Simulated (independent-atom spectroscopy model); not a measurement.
Simulated: angle-resolved photoelectron peak ratio of a uniform film on a substrate, with effective attenuation lengths from TPP-2M inelastic mean free paths (nominal band gaps) corrected for elastic scattering by the single-scattering albedo, Dirac-Hartree-Slater cross sections, magic-angle geometry in the dipole approximation. Angles are from the surface normal. Film MgF₂ (3.12 g/cm³) on InP (4.81 g/cm³), photon energy 1486.7 eV, peaks Mg 1s (film) and In 3d5/2 (substrate).

Attenuation lengths: 0.674 nm for the film peak in the film, 2.66 nm for the substrate peak in the film and 1.98 nm in the substrate.

Q: The model is R = R∞·[1 − exp(−d/(L_f cos θ))]/exp(−d/(L_s cos θ)), with L_f and L_s the lengths of the film and substrate peaks in the film, and R∞ = 0.4522 the ratio of the two bulk signals. How thick is the film?

```
emission angle (°)  film/substrate ratio
                 0                 0.315
                10                 0.319
                20                 0.332
                30                 0.356
                40                 0.394
                45                 0.421
                50                 0.455
                55                 0.500
```

A: d = 0.56 nm. At normal emission 1 − exp(−d/L_f) = 0.564 and exp(−d/L_s) = 0.810, which gives R ≈ 0.315.
